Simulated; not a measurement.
## AlBW: computed property card

AlBW:
```
AlBW
1.0
    1.59575    -6.95825     0.00000
    1.59575     6.95825     0.00000
    0.00000     0.00000     3.10211
W Al B
2 2 2
Direct
  0.09000   0.91000   0.75000
  0.91000   0.09000   0.25000
  0.69972   0.30028   0.25000
  0.30028   0.69972   0.75000
  0.53431   0.46569   0.25000
  0.46569   0.53431   0.75000
```

Space group Cmcm (No. 63); conventional cell a = 3.1915 Å, b = 13.9165 Å, c = 3.1021 Å, α = β = γ = 90.00°.

Method: the unnamed program at the PBEsol level (PAW). Structure relaxed to zero pressure with the same functional. Other levels are named where they apply.

### Cell and energy

```
Property                                                       Value
-----------------------------------------------------  -------------
Volume per atom                                             11.48 Å³
Density                                                  10.68 g/cm³
Formation energy from the elements (no fitted shifts)  -0.34 eV/atom
```

### Electronic structure

```
Item                                                                        Result
------------------------------------  --------------------------------------------
Electronic character                                             metallic (no gap)
Density of states at the Fermi level  0.19 states/eV per atom (mean over ±0.08 eV)
Gap with spin–orbit coupling                                       none (metallic)
```

### Mechanics

```
Item                                 Result
----------------------------------  -------
Bulk modulus (Birch–Murnaghan fit)  235 GPa
Pressure derivative B′                  4.6
```

The measured cell (COD 4343329, doi:10.1021/acs.inorgchem.5b00049; 293 K, pressure taken as ambient) has 11.51 Å³ per atom; the computed volume differs by -0.2 %, which includes thermal expansion and zero-point motion.

The workflow started from an entry of the Crystallography Open Database (COD, 293 K). Its standing as an ambient phase is unchecked. The cell was relaxed with PBEsol under the symmetry of its start; its stability against distortions is not shown here. No spin polarisation was allowed. The references are the lowest solids computed at this level, not always the standard phases. Spin–orbit coupling is left out wherever it is not named.

Potentials: the later of the program's two PAW sets.
